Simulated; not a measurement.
Q: Monolayer Ti₂NTe₂ (M2XT2 MXene (fcc sites)-type, P-3m1 in the vacuum cell, 5 atoms) is relaxed with plane-wave PAW r²SCAN+D4. What in-plane lattice and thickness result?

A: a = 3.303 Å; 6.14 Å between the outermost nuclei.

Electronic character: metallic. Work function: 4.51 eV. Gap with spin–orbit coupling: none. Bader charges: Te -0.56, Ti +1.52, N -1.91 e.

The layer was typed in or built on a layer type; whether it exists free-standing was not checked. Symmetry was held in the r²SCAN+D4 relaxation; its stability against distortions is not shown here. The workflow began spin-polarised and lost its moments. Spin–orbit coupling is left out wherever it is not named.

Potentials: the later of the program's two PAW sets.
